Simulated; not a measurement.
Cs₂MnCl₄ in space group I4/mmm (No. 139; Cs on 4e, Mn on 2a, Cl on 4e, Cl on 4c) at seven volumes, r²SCAN in a plane-wave PAW code, shape and atoms relaxed at each. One row is withheld.

```tsv
V (Å³/atom)	P (GPa)	gap on the k-mesh (eV)
29.155	2.67	2.07
30.116	1.59	2.26
31.077	0.71	2.43
32.038	0.00	2.58
32.999	?	?
33.960	-0.96	2.82
34.922	-1.21	2.91
```

Fit the shown pressures and predict the withheld one.

P = (3/2)B₀(x^(7/2) − x^(5/2))[1 + (3/4)(B′ − 4)(x − 1)] with x = (V₀/V)^(2/3). Least squares on the six rows gives V₀ = 32.056 Å³/atom, B₀ = 20.0 GPa, B′ = 7.46. At V = 32.999, x = 0.9809 and P = -0.52 GPa. The run itself gave -0.55 GPa.

Do the same for the gap.

A parabola in y = ln(V/V₀) gives E_g = 2.58 + (4.6)y + (-9)y² eV; at y = 0.0290 that is 2.71 eV. The run gave 2.71 eV.

The first step of the workflow began from a Materials Project structure, measured or hypothetical; the Crystallography Open Database copy checked does not list it. Its standing as an ambient phase is unchecked. The cell was relaxed with r²SCAN under the symmetry of its start; its stability against distortions is not shown here. Magnetic state: ferromagnetic, the only order run, not a proven ground state. The cell computed holds one magnetic atom, so no antiferromagnetic order was within reach. Other orbital occupations within this spin state were not tried. No Hubbard U is applied. Spin–orbit coupling is left out wherever it is not named.

Potentials: the later of the program's two PAW sets.
